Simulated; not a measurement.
YbTi2Si2, settings compared

Launch command:

```bash
dft run input.yaml --threads 1 --pin off --max-ram 2560MiB --backend cpu --events-out ev --progress --plain --runs-dir out
```

Input:

```yaml
crystal:
  lattice:
    - [0.0, 4.103873, 0.0]
    - [4.103873, 0.0, 0.0]
    - [2.051937, 2.051937, -4.943713]
  atoms:
    - { symbol: Ti, position: [0.75, 0.25, 0.5] }
    - { symbol: Ti, position: [0.25, 0.75, 0.5] }
    - { symbol: Yb, position: [0.0, 0.0, 0.0] }
    - { symbol: Si, position: [0.375, 0.375, 0.25] }
    - { symbol: Si, position: [0.625, 0.625, 0.75] }
  symmetry: { tolerance: 0.0003 }
kpoints:
  mp_grid: { grid: [5, 5, 5], shift: [0, 0, 0] }
magnetization:
  spin_polarized: false
scf:
  occupations: { method: fermi_dirac }
hamiltonian:
  pseudopotentials: { kind: paw }
  xc: r2scan
basis:
  ecutwfc: 500
output:
  forces: true
  stress: true
  eigenvalues: true
```

Origin of the cell: a known structure type with other elements, at an estimated volume, so it need not be a known compound.

The smearing width isn't typed, so it takes its default of 0.1 eV.

Output of this run (shortened):

```
Pseudopotentials: kind: paw
Pseudopotential: Ti, paw, valence charge 12, recommended cutoff 500 eV (meta_gga), Ti.paw
Pseudopotential: Yb, paw, valence charge 24, recommended cutoff 500 eV (meta_gga), Yb.paw
Pseudopotential: Si, paw, valence charge 4, recommended cutoff 500 eV (meta_gga), Si.paw
Functional definition: r2SCAN
  exchange = r2scan_x(k0 = k0, k1 = k1, a1 = a1)
  correlation = r2scan_c
Crystal: 5 atoms, lattice volume = 83.261 Å³
Basis set: ecut = 500 eV, 2131 PW (Γ), exchange–correlation on 120×120×180 points (64 copies of the dense FFT grid, shifted against one another)
Bands: 34, of which v1, the nominal top of the filled ones, is band 28 counted from 1 (27 counted from 0)
Symmetry: 16 space group operations
[… 11 lines left out …]
Initial density: superposition of atomic densities (neutral atoms: chi_scale 0, normalization atom), corrected by the library's trained network
Functional: x = r2scan, c = r2scan; τ floored in thin density (d = 2e-4 eV/Å³)
SCF iter   1: F=—  HF=-20094.653228 eV  Δρ=4.58e-2  dr2=2.01e0  dr2_τ=7.32e-2
SCF iter   2: F=—  HF=-20105.785775 eV  Δρ=9.73e-1  dr2=8.85e2  dr2_τ=2.49e0  recentre
SCF iter   3: F=—  HF=-20094.777716 eV  Δρ=4.33e-2  dr2=1.75e0  dr2_τ=2.15e-2
SCF iter   4: F=—  HF=-20094.701916 eV  Δρ=3.60e-2  dr2=1.23e0  dr2_τ=5.50e-3
SCF iter   5: F=—  HF=-20094.608899 eV  Δρ=5.50e-3  dr2=2.88e-2  dr2_τ=3.03e-4  defer=27
[… 8 lines left out …]
SCF iter  14: F=—  HF=-20094.607052 eV  Δρ=2.32e-4  dr2=4.39e-5  dr2_τ=5.77e-7  defer=32
SCF iter  15: F=—  HF=-20094.607054 eV  Δρ=1.19e-4  dr2=1.04e-5  dr2_τ=1.00e-7  defer=32
SCF iter  16: F=—  HF=-20094.607054 eV  Δρ=5.86e-5  dr2=2.68e-6  dr2_τ=1.49e-8  defer=32
SCF iter  17: F=—  HF=-20094.607053 eV  Δρ=2.29e-5  dr2=4.09e-7  dr2_τ=2.96e-9  defer=32
SCF iter  18: F=-20094.607052 eV  HF=-20094.607052 eV  Δρ=5.09e-6  dr2=3.58e-8  dr2_τ=2.15e-9
SCF 1 converged in 18 iterations: F = -20094.607052 eV  dr2 = 3.58e-8
SCF converged after 18 iterations
Free energy (F): -20094.607052 eV
Harris-Foulkes:  -20094.607052 eV  (|F-HF|=4.18e-8)
Internal energy: -20094.435588 eV  (E = F + TS)
E sigma→0 (E₀):  -20094.521320 eV
Entropy (-TS):   -0.171464 eV (-34.293 meV/atom)
Fermi energy:    13.608078 eV
--- Per-component energies (eV) ---
  E_band       = -203.137223
  E_kinetic    = 1006.492201
  E_local      = -7922.248996  (includes V_loc(G=0)·N_el)
  E_nonlocal   = 597.949273
  E_hartree    = 3461.070970
  E_xc         = -460.559938
  E_vxc        = -609.619565  (∫ρ·V_xc dr)
  E_paw        = -10509.695378  (= ΣΔE_a)
  E_vpaw       = -234.672829  (= ΣTr[D̂ρ^β])
  E_aug_tail   = 0.000198  (compensation charges beyond the density's cutoff)
  E_vtau       = 36.817989  (kinetic-family band-sum trace: ∫τ·v_τ [+ j·A + Jᵃ·Aᵃ] dr)
  E_ewald      = -6267.633345
  E_core_change = 0.189426  (= ΣΔE_core)
  E_smearing   = -0.171464  (= −TS)
  Σ components = -20094.607052   (vs F -20094.607052, Δ=0.00e0)
--- Forces (eV/Å), atoms counted from 1 ---
  atom   1  Ti     0.000000     0.000000    -0.000000
  atom   2  Ti    -0.000000     0.000000     0.000000
  atom   3  Yb     0.000000    -0.000000     0.000000
  atom   4  Si    -0.000000    -0.000000     2.493116
  atom   5  Si     0.000000     0.000000    -2.493116
  max |Σ_I F_I| component: 8.88e-16 eV/Å
--- Stress (GPa, compression-positive) ---
       18.187184       0.000000      -0.000000
        0.000000      18.187184      -0.000000
       -0.000000      -0.000000      26.661447
  P = ⅓ Tr σ = 21.0119 GPa (210.119 kbar)
```

The same input was run again with these changes:

1. `scf.occupations.method` fermi_dirac → cold; `scf.occupations.width` default → 0.3; `hamiltonian.pseudopotentials` { kind: paw } → { kind: nc, accuracy: standard }
2. `hamiltonian.hubbard` default → { sites: [{ species: Yb, l: f, u_eff: 5.0 }], double_counting: fll }
3. `basis.ecutwfc` 500 → "250 eV"
4. `kpoints.mp_grid.shift` [0, 0, 0] → [0.5, 0.5, 0.5]; `accuracy` default → medium; `crystal.symmetry` { tolerance: 0.0003 } → { detect: false }

| run | end | SCF iterations | P (GPa) | max force component (eV/Å) | gap on mesh (eV) | moment (μB) | ΔE(σ→0) (meV/atom) |
| --- | --- | --- | --- | --- | --- | --- | --- |
| base | converged | 18 | 21.01 | 2.493 | none | – | 0 |
| 1 | input refused | 0 | – | – | – | – | – |
| 2 | converged | 15 | 22.90 | 2.325 | none | – | – |
| 3 | converged | 14 | 20.92 | 2.221 | none | – | 724.74 |
| 4 | converged | 19 | 21.06 | 2.487 | none | – | 3.86 |

Energies are compared only where functional, datasets, charge and starting cell are the same.

Not properties of the system: run 3 (too coarse or loose: `basis.ecutwfc` = "250 eV").

Caveats of the base run: f shells without a U or exact exchange are poorly placed; no spin polarisation, so a magnetic state may lie lower; no spin-orbit coupling, though heavy elements are present; the k mesh is coarse if the cell is a metal.

Run 3: the cutoff lies below the datasets' advice.

Time of the base run: 33 s on 1 thread of Arm Neoverse N1, on a shared host, peak memory 0.57 GiB, from the program's own first density.
